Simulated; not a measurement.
Data:

SiGe:
Space group P-6m2 (No. 187); a = b = 3.5564 Å, c = 3.2298 Å, α = β = 90.00°, γ = 120.00°

| atom | site | symmetry | x | y | z |
|---|---|---|---|---|---|
| Ge | 1a | -6m2 | 0.0000 | 0.0000 | 0.0000 |
| Si | 1f | -6m2 | 0.6667 | 0.3333 | 0.5000 |

This is the PBEsol-relaxed structure.

All from PBEsol (plane waves, PAW), unless another level is named. Estimate the Young's modulus.

65.8 GPa.

And the highest zone-centre frequency?

236 cm⁻¹.

The cell is a constructed one: a structure type filled with these elements; neither database checked (COD, Materials Project) lists it. Whether it is the stable phase at ambient conditions was not checked. Symmetry was held in the PBEsol relaxation; of distortions, only those at the zone centre were tested. As this level gives no gap, phonon frequencies hold no LO–TO term and depend on the k-mesh and smearing (Fermi–Dirac, 0.1 eV here).

Potentials: the earlier of the program's two PAW sets. The files were generated under PBE; for other functionals the program regenerates the frozen cores, and for LDA and PBEsol the local potential too.
